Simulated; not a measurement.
According to plane-wave PAW PBEsol, AlSiGeN in the trigonal phase (R3m; Al on 3a, N on 3a, Ge on 3a, Si on 3a) relaxes to a = 2.943 Å, c = 22.883 Å. N has 4 nearest neighbours from 1.93 Å (tetrahedral). Its formation energy from the elements is 0.096 eV/atom, with no fitted shifts.

Electronic character: metallic (no gap).

An equation-of-state fit gives a bulk modulus of 93.7 GPa.

The start of the workflow was typed in or built on a structure type; neither database checked (COD, Materials Project) lists it. Its standing as an ambient phase is unchecked. The cell was relaxed with PBEsol under the symmetry of its start; its stability against distortions is not shown here. The references are the lowest solids computed at this level, not always the standard phases (solids in place of the gases). Scalar-relativistic: spin–orbit coupling is off unless named, which matters more the heavier the elements.

Potentials: the earlier of the program's two PAW sets. The files were generated under PBE; for other functionals the program regenerates the frozen cores, and for LDA and PBEsol the local potential too.
